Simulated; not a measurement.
Computed properties of CoIrN$_{2}$

CoIrN2:
```
CoIrN2
1.0
    1.35637     0.78310     6.06965
   -1.35637     0.78310     6.06965
    0.00000    -1.56621     6.06965
Co Ir N
1 1 2
Direct
  0.50000   0.50000   0.50000
  0.00000   0.00000   0.00000
  0.89364   0.89364   0.89364
  0.10636   0.10636   0.10636
```
The run is spin-polarised; directions of the spins, atom by atom: ↑ 0 0 0.

Space group R-3m (No. 166); conventional cell a = 2.7127 Å, b = 2.7127 Å, c = 18.2089 Å, α = 90.00°, β = 90.00°, γ = 120.00°.

Method: DFT-r²SCAN with PAW potentials. Structure relaxed to zero pressure with the same functional. Other levels are named where they apply.

### Cell and energy

```
Quantity                                                      Value
-----------------------------------------------------  ------------
Volume per atom                                             9.67 Å³
Density                                                 11.98 g/cm³
Formation energy from the elements (no fitted shifts)  0.33 eV/atom
```

### Electronic structure

```
Property                                                                    Result
------------------------------------  --------------------------------------------
Electronic character                                             metallic (no gap)
Density of states at the Fermi level  0.61 states/eV per atom (mean over ±0.08 eV)
```

### Magnetism

```
Property                  Result
--------------  ----------------
Magnetic order     ferromagnetic
Net moment      0.18 μB per atom
```

### Charges

```
Quantity                               Value
-------------  -----------------------------
Bader charges  Co +1.26, Ir +0.61, N -0.93 e
```

The start of the workflow was typed in or built on a structure type; neither database checked (COD, Materials Project) lists it. Whether it is the stable phase at ambient conditions was not checked. The r²SCAN relaxation kept the symmetry of its start; its stability against distortions is not shown here. Spin order of the final state: ferromagnetic, the only order run, not a proven ground state. Its formation energy is positive at this level, so the cell may be metastable or incomplete. Other orbital occupations within this spin state were not tried. No Hubbard U is applied. For itinerant 3d metals, meta-GGAs of the SCAN family and hybrids are commonly reported to give too large moments. The references are the lowest solids computed at this level, not always the standard phases (solids in place of the gases). Scalar-relativistic: spin–orbit coupling is off unless named, which matters more the heavier the elements.

Potentials: the later of the program's two PAW sets.
